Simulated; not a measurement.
How far is this MnInCu4 from the hull?

The calculation used DFT PBE, scalar-relativistic, plane waves, PAW. All cells share a 420 eV cutoff and Γ-centred k meshes spaced at most about 0.3 Å⁻¹ (about 0.25 or finer for metals, 2π included). Spin is collinear in cells that carry moments; the others ran without spin or lost their moments.

Formation energies are uncorrected and refer to the elements' standard structures at the same level.

All energies are static (0 K, no zero-point motion). Another magnetic order may lie lower.

The competitors are the elements and 12 reference phases of this chemical system (from databases or known types, among them In2Cu, In3Cu, In3Cu7, In7Cu10, InCu, InCu2, InCu3, Mn4Cu), relaxed at the same level; some compounds that the Crystallography Open Database lists (In4Cu9) aren't among them, so the margin is a lower bound.

The candidate was reached from: random cell.

```yaml
crystal:
  lattice:
    - [4.22295, 0.00000, 0.00000]
    - [-2.11148, 3.65718, 0.00000]
    - [0.00000, 0.00000, 5.52190]
  atoms:
    - { symbol: Mn, position: [0.00000, 0.00000, 0.50000] }
    - { symbol: In, position: [0.00000, 0.00000, 0.00000] }
    - { symbol: Cu, position: [0.33333, 0.66667, 0.72968] }
    - { symbol: Cu, position: [0.33333, 0.66667, 0.27032] }
    - { symbol: Cu, position: [0.66667, 0.33333, 0.27032] }
    - { symbol: Cu, position: [0.66667, 0.33333, 0.72968] }
```

Q: Into what would it decompose?

A: Its formation energy is 0.094 eV/atom. The lowest competing mixture at this composition is this:

```json
{"phase": "Mn", "space group": "-", "source": "element", "share of atoms": "0.1667", "ΔE_f (eV/atom)": "0.000"}
{"phase": "Cu", "space group": "-", "source": "element", "share of atoms": "0.2778", "ΔE_f (eV/atom)": "-0.0001"}
{"phase": "In3Cu7", "space group": "P-1 (No. 2)", "source": "Materials Project", "share of atoms": "0.5556", "ΔE_f (eV/atom)": "-0.010"}
```

The lowest database cell of Cu (-0.0001) lies slightly below the reference, hence the non-zero entry.

The mixture lies at -0.006 eV/atom, and the candidate lies at least 100 meV/atom above it. The candidate matches no cell in the subsets of the Crystallography Open Database and the Materials Project at hand. Whether it is a true minimum wasn't tested by phonons. It carries parallel moments up to 3.6 μB.
